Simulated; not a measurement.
Here is the system:

InAgTe2:
```yaml
crystal:
  lattice:
    - [-3.26004, 3.26004, 6.41745]
    - [3.26004, -3.26004, 6.41745]
    - [3.26004, 3.26004, -6.41745]
  atoms:
    - { symbol: In, position: [0.50000, 0.50000, 0.00000] }
    - { symbol: In, position: [0.25000, 0.75000, 0.50000] }
    - { symbol: Te, position: [0.37500, 0.37193, 0.49693] }
    - { symbol: Te, position: [0.62807, 0.12500, 0.00307] }
    - { symbol: Te, position: [0.87500, 0.87807, 0.50307] }
    - { symbol: Te, position: [0.12193, 0.62500, 0.99693] }
    - { symbol: Ag, position: [0.00000, 0.00000, 0.00000] }
    - { symbol: Ag, position: [0.75000, 0.25000, 0.50000] }
```

This is the r²SCAN-relaxed structure. Tensor components refer to the Cartesian frame of this cell.

### Question
All from DFT-r²SCAN with PAW potentials, unless another level is named. Estimate the Young's modulus.

### Answer
38.1 GPa.

### Question
Give the elastic constants (relaxed ions, GPa).

### Answer
C11 = 52.9, C12 = 35.4, C13 = 36.1, C33 = 52.6, C44 = 19.9, C66 = 19.9.

### Question
Predict the piezoelectric stress constants (proper, relaxed ions, C/m²).

### Answer
e14 = e25 = 0.08, e36 = 0.03.

Space group I-42d (chalcopyrite). Symmetry was held in the r²SCAN relaxation. No spin polarisation was allowed. Signs of piezoelectric constants follow the polarity of the cell as given. Spin–orbit coupling is left out wherever it is not named.

Potentials: the later of the program's two PAW sets.
